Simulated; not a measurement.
ZnS with Ag replacing Zn: a run for the field gradients

```yaml
crystal:
  lattice:
    - [5.73405, 3.310555311, 0.0]
    - [-5.73405, 3.310555311, 0.0]
    - [0.0, 0.0, 12.52]
  atoms:
    - { symbol: Zn, position: [0.0, 0.0, 0.0] }
    - { symbol: Zn, position: [0.3333333333, 0.6666666667, 0.0] }
    - { symbol: Zn, position: [0.6666666667, 0.3333333333, 0.0] }
    - { symbol: Zn, position: [0.0, 0.0, 0.5] }
    - { symbol: Zn, position: [0.3333333333, 0.6666666667, 0.5] }
    - { symbol: Zn, position: [0.6666666667, 0.3333333333, 0.5] }
    - { symbol: Ag, position: [0.3333333333, 0.3333333334, 0.25] }
    - { symbol: Zn, position: [0.6666666667, 0.0, 0.25] }
    - { symbol: Zn, position: [0.0, 0.6666666667, 0.25] }
    - { symbol: Zn, position: [0.3333333333, 1.0, 0.75] }
    - { symbol: Zn, position: [0.6666666667, 0.6666666666, 0.75] }
    - { symbol: Zn, position: [0.0, 0.3333333333, 0.75] }
    - { symbol: S, position: [0.0, 0.0, 0.1875] }
    - { symbol: S, position: [0.3333333333, 0.6666666667, 0.1875] }
    - { symbol: S, position: [0.6666666667, 0.3333333333, 0.1875] }
    - { symbol: S, position: [0.0, 0.0, 0.6875] }
    - { symbol: S, position: [0.3333333333, 0.6666666667, 0.6875] }
    - { symbol: S, position: [0.6666666667, 0.3333333333, 0.6875] }
    - { symbol: S, position: [0.3333333333, 0.3333333334, 0.4375] }
    - { symbol: S, position: [0.6666666667, 0.0, 0.4375] }
    - { symbol: S, position: [0.0, 0.6666666667, 0.4375] }
    - { symbol: S, position: [0.3333333333, 1.0, 0.9375] }
    - { symbol: S, position: [0.6666666667, 0.6666666666, 0.9375] }
    - { symbol: S, position: [0.0, 0.3333333333, 0.9375] }
total_charge: -1
kpoints:
  mp_grid: { grid: [3, 3, 2] }
scf:
  occupations: { method: fermi_dirac, width: 0.01 }
hamiltonian:
  xc: pbe
  pseudopotentials: { kind: nc, accuracy: standard }
  hubbard: { sites: [{ species: Ag, l: d, u_eff: 1.0 }], double_counting: amf }
output:
  forces: true
  stress: true
  populations: true
  efg:
    quadrupole_moments_barn: { Zn: 0.122, S: -0.0694 }
    contact_densities: true
basis:
  ecutwfc: "450 eV"
```

```sh
dft run input.yaml --threads 1 --pin off --max-ram 3072MiB --backend cpu --events-out ev --progress --plain --runs-dir out
```

Task: Does this calculation finish, and if not, why?

Result: The program refused the input. The program says:

```
Error: output.efg without hamiltonian.pseudopotentials.kind: paw|paw_fr|all_electron or hamiltonian.pseudopotentials.kind: all_electron — the all-electron EFG reconstruction needs the PAW one-centre densities; drop the efg request, or set kind: paw (paw_fr under spin-orbit coupling) (under a functional that reads the kinetic-energy density, kind: paw is refused in some combinations and carries risks of its own in the rest: see hamiltonian.xc for the refusals and hamiltonian.pseudopotentials.kind for the risks, both in the input reference; kind: paw is refused beside gw.static_remainder)
```

Against a sound input the change was `hamiltonian.hubbard`: not typed → {sites: [{species: Ag, l: d, u_eff: 1.0}], double_counting: amf}; `basis.ecutwfc`: not typed → 450 eV; `hamiltonian.pseudopotentials`: {kind: paw} → {kind: nc, accuracy: standard}. The message points to `hamiltonian.pseudopotentials`.

With the sound settings the run converges and gives V_zz (10²¹ V/m²) Zn1 -1.27 (η 0.19), Zn4 -1.18 (η 0.75), Ag 1.81 (η 0.00), Zn8 1.56 (η 0.00), Zn10 -0.47 (η 0.27), S13 -3.90 (η 0.78), among others; a site carries the number of its first atom in the input. The defect repeats with the cell of 24 atoms, so it feels its images: sites between two images don't show the values beside a lone defect, and zeros or small values of η there can come from the images' arrangement. S and Zn carry a gradient in the pure host already, so the values there aren't the defect's effect alone. A uniform background compensates the cell's charge. Without spin–orbit coupling (the program notes it for Ag) the gradients can shift by some per cent, and by up to a factor of two, as the program warns. The neighbours have not yet relaxed around the defect (largest force 1.7 eV/Å), so a real crystal will differ.
